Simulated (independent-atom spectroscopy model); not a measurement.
# Angle-resolved photoemission from 1.1 nm Nb₂O₅ on Si

Calculated: angle-resolved photoelectron peak ratio of a uniform film on a substrate, with effective attenuation lengths from TPP-2M inelastic mean free paths (nominal band gaps) corrected for elastic scattering by the single-scattering albedo, Dirac-Hartree-Slater cross sections, magic-angle geometry in the dipole approximation. Angles are from the surface normal. Film Nb₂O₅ (4.59 g/cm³) on Si (2.33 g/cm³), photon energy 1486.7 eV, peaks O 1s (film) and Si 2s (substrate).

Attenuation lengths: 1.66 nm for the film peak in the film, 2.20 nm for the substrate peak in the film and 2.75 nm in the substrate.

The ratio is R = R∞·[1 − exp(−d/(L_f cos θ))]/exp(−d/(L_s cos θ)), with L_f and L_s the first two lengths and R∞ = 1.914 the ratio of the bulk signals, which holds the third.

```
emission angle (°)  film/substrate ratio
                 0                  1.53
                10                  1.56
                20                  1.65
                30                  1.82
                40                  2.13
                45                  2.36
                50                  2.68
                55                  3.13
```
